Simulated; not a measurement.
Starting cell, Ti₃AlC (anti-perovskite):

```yaml
crystal:
  lattice:
    - [8.21147, 0.00000, 0.00000]
    - [4.10574, 4.10574, 0.00000]
    - [0.00000, 0.00000, 4.10574]
  atoms:
    - { symbol: Ti, position: [0.00000, 0.50000, 0.00000] }
    - { symbol: Ti, position: [0.50000, 0.50000, 0.00000] }
    - { symbol: Ti, position: [0.75000, 0.50000, 0.50000] }
    - { symbol: Ti, position: [0.25000, 0.50000, 0.50000] }
    - { symbol: Ti, position: [0.25000, 0.00000, 0.50000] }
    - { symbol: Ti, position: [0.75000, 0.00000, 0.50000] }
    - { symbol: Al, position: [0.00000, 0.00000, 0.00000] }
    - { symbol: Al, position: [0.50000, 0.00000, 0.00000] }
    - { symbol: C, position: [0.00000, 0.50000, 0.50000] }
    - { symbol: C, position: [0.50000, 0.50000, 0.50000] }
```

A phonon eigenvector at M = (0.5, 0.5, 0.0) is frozen into this cell: atom i moves by Q times the vector below, so Q is the largest atomic displacement, in Å. The cell is held. (q is in reciprocal vectors of the primitive cell; the cell shown is doubled to hold the pattern.)

| atom | x | y | z |
|---|---|---|---|
| Ti3 | 0.000 | -1.000 | 0.000 |
| Ti4 | 0.000 | 1.000 | 0.000 |
| Ti5 | 1.000 | 0.000 | 0.000 |
| Ti6 | -1.000 | 0.000 | 0.000 |

Atoms not listed stay in place.

Calculation: LDA (plane waves to 420 eV, PAW, scalar-relativistic). k mesh 11×11×11 (Γ-centred), Fermi-Dirac smearing 0.05 eV. The energy includes the smearing's −TS. With partly filled bands, energies and forces of such displacements shift with the k mesh and the smearing. This structure of Ti3AlC comes from the Materials Project and wasn't matched to a measured cell, so whether it has been observed is unchecked. Ti3AlC is run without spin polarisation. Ti3AlC was relaxed with its symmetry unable to fall. The zero of ΔE is the undisplaced structure.

What ΔE (meV/cell) and −dE/dQ from forces (eV/Å) does the calculation give at Q (Å) = -0.110, -0.073, -0.055, -0.037, -0.018, 0.037, 0.073, 0.110?


```
Q (Å)   ΔE (meV/cell)  −dE/dQ from forces (eV/Å)
------  -------------  -------------------------
-0.110            1.2                      0.090
-0.073           -0.4                      0.010
-0.055           -0.4                     -0.006
-0.037           -0.2                     -0.010
-0.018           -0.1                     -0.007
0.037            -0.2                      0.010
0.073            -0.4                     -0.010
0.110             1.2                     -0.090
```

(A displaced cell: forces are minus the slopes of the energy, force constants its curvatures, and phonons follow from these.)
